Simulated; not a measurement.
CoO:
```
CELL_PARAMETERS angstrom
      3.10895     0.00000     0.00000
      0.00000     5.08825     0.00000
      0.00000     0.00000     5.30006
ATOMIC_POSITIONS crystal
  Co 0.50000 0.15716 0.00870
  Co 0.50000 0.84284 0.50870
  O  0.50000 0.18285 0.36631
  O  0.50000 0.81715 0.86631
  Co 0.00000 0.65716 0.00870
  Co 0.00000 0.34284 0.50870
  O  0.00000 0.68285 0.36631
  O  0.00000 0.31715 0.86631
```
The run started spin-polarised and ended antiferromagnetic.

Relaxed with PBEsol.

Question: Which orbitals make up the states near the Fermi level in PBEsol (plane waves, PAW)?

Answer: Within 0.5 eV of the Fermi level: Co 3d 80 %, O 2p 15 %. Projections are on Löwdin-orthogonalised atomic valence shells; empty p or d shells of many metals are not among them.

Question: Tabulate the density of states.

Answer: States/eV per cell of 8 atoms, in 0.25 eV bins, energy from the Fermi level.

```csv
E (eV),total,Co 3d,O 2p,Co 4s
-7.85,5.09,0.69,3.67,0.62
-7.60,15.15,2.61,10.59,1.67
-7.35,8.24,1.53,5.93,0.63
-7.10,2.92,0.68,2.03,0.15
-6.85,3.76,0.90,2.67,0.14
-6.60,15.34,3.95,10.85,0.32
-6.35,15.57,4.45,10.77,0.18
-6.10,11.57,3.16,8.15,0.14
-5.85,13.95,3.19,10.49,0.10
-5.60,4.04,0.77,3.19,0.03
-5.35,0.17,0.02,0.14,0.00
-5.10,0.00,0.00,0.00,0.00
-4.85,0.00,0.00,0.00,0.00
-4.60,0.00,0.00,0.00,0.00
-4.35,0.00,0.00,0.00,0.00
-4.10,0.00,0.00,0.00,0.00
-3.85,0.00,0.00,0.00,0.00
-3.60,0.00,0.00,0.00,0.00
-3.35,0.00,0.00,0.00,0.00
-3.10,0.58,0.55,0.01,0.00
-2.85,7.13,6.58,0.30,0.03
-2.60,10.56,9.61,0.61,0.05
-2.35,14.04,12.74,0.93,0.08
-2.10,10.85,9.69,0.88,0.05
-1.85,10.23,8.79,1.13,0.04
-1.60,11.96,10.06,1.51,0.06
-1.35,11.69,9.51,1.82,0.04
-1.10,2.95,2.38,0.49,0.01
-0.85,6.52,6.03,0.33,0.03
-0.60,13.67,12.12,1.19,0.08
-0.35,7.52,6.20,1.06,0.03
-0.10,4.70,3.74,0.80,0.01
0.15,6.29,5.00,0.95,0.06
0.40,9.41,7.22,1.49,0.22
0.65,7.82,5.79,1.45,0.20
0.90,8.94,6.64,1.73,0.19
1.15,9.49,6.97,2.08,0.12
1.40,5.01,3.52,1.34,0.04
1.65,1.09,0.68,0.33,0.06
1.90,0.63,0.20,0.17,0.18
2.15,0.52,0.09,0.12,0.23
2.40,0.54,0.06,0.11,0.27
2.65,0.57,0.05,0.10,0.31
2.90,0.62,0.04,0.11,0.35
3.15,0.68,0.04,0.11,0.40
3.40,0.75,0.04,0.11,0.44
3.65,0.82,0.04,0.12,0.49
3.90,0.92,0.04,0.13,0.55
4.15,1.02,0.05,0.13,0.62
4.40,1.04,0.05,0.13,0.62
4.65,1.19,0.05,0.14,0.69
```

Space group Cmc2_1. The first step of the workflow began from a Materials Project structure, measured or hypothetical; the Crystallography Open Database copy checked does not list it. It is not the phase usual at ambient conditions (space group No. 225). The PBEsol relaxation kept the symmetry of its start, as lowered by the spin order; whether a distortion lowers the energy is not shown. Magnetic state: antiferromagnetic, chosen from 5 collinear starts compared on coarse meshes (ties went to the first, and starts can fall back to one state), not a proven ground state. No Hubbard U is applied. The compound may be a true metal, but semilocal functionals without U, or a wrong spin order, can also close a gap.

Potentials: the later of the program's two PAW sets.
